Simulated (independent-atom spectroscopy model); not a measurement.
Angle-resolved photoemission from 3.3 nm Sc on GaAs

Model calculation of the angle-resolved photoelectron peak ratio of a uniform film on a substrate, with effective attenuation lengths from TPP-2M inelastic mean free paths (nominal band gaps) corrected for elastic scattering by the single-scattering albedo, Dirac-Hartree-Slater cross sections, magic-angle geometry in the dipole approximation. Angles are from the surface normal. Film Sc (2.75 g/cm³) on GaAs (5.32 g/cm³), photon energy 1486.7 eV, peaks Sc 2p3/2 (film) and Ga 2p3/2 (substrate).

Attenuation lengths: 2.45 nm for the film peak in the film, 0.993 nm for the substrate peak in the film and 0.826 nm in the substrate.

The ratio is R = R∞·[1 − exp(−d/(L_f cos θ))]/exp(−d/(L_s cos θ)), with L_f and L_s the first two lengths and R∞ = 0.9561 the ratio of the bulk signals, which holds the third.

```csv
emission angle (°),film/substrate ratio
0,19.7
10,20.8
20,25.0
30,35.1
40,60.7
45,89.6
50,148
55,285
```
